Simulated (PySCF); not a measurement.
**What different calculations give for C2H8FNSi2 (SMILES F[Si@@H]1CNC[SiH2]1)**

```tsv
quantity	value	level	conditions
dipole moment	1.62 D	CAM-B3LYP/def2-TZVP, PySCF	[1]
dipole moment	1.73 D	PBE/def2-TZVP, PySCF	[1]
highest occupied level	-7.49 eV	CAM-B3LYP/def2-TZVP, PySCF	[1]
highest occupied level	-5.01 eV	PBE/def2-TZVP, PySCF	[1]
mean static polarisability	82.9 bohr³	CAM-B3LYP/def2-TZVP, PySCF	[1]
mean static polarisability	88.2 bohr³	PBE/def2-TZVP, PySCF	[1]
orbital gap	7.96 eV	CAM-B3LYP/def2-TZVP, PySCF	[1]
orbital gap	3.59 eV	PBE/def2-TZVP, PySCF	[1]
```

[1] gas phase, geometry r2SCAN-D4/def2-SVP.

Levels differ between rows, so values are not all on one footing.
